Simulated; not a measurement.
ZrTa (rock salt, Fm-3m) at seven volumes, DFT-PBEsol with PAW potentials, scaled uniformly. One row is withheld.

```
V (Å³/atom)  P (GPa)
-----------  -------
19.708         11.92
20.357          7.30
21.007          3.36
21.657          0.00
22.306         -2.91
22.956         -5.43
23.606             ?
```

Question: Fit the shown pressures and predict the withheld one.

Answer: P = (3/2)B₀(x^(7/2) − x^(5/2))[1 + (3/4)(B′ − 4)(x − 1)] with x = (V₀/V)^(2/3). Least squares on the six rows gives V₀ = 21.654 Å³/atom, B₀ = 104 GPa, B′ = 4.06. At V = 23.606, x = 0.9441 and P = -7.54 GPa. The run itself gave -7.63 GPa.

The start of the workflow was typed in or built on a structure type; neither database checked (COD, Materials Project) lists it. Whether it is the stable phase at ambient conditions was not checked. Symmetry was held in the PBEsol relaxation. At this level the phase is mechanically unstable. The run is not spin-polarised. Its formation energy is positive at this level, so the cell may be metastable or incomplete. Spin–orbit coupling is left out wherever it is not named.

Potentials: the earlier of the program's two PAW sets. The files were generated under PBE; for other functionals the program regenerates the frozen cores, and for LDA and PBEsol the local potential too.
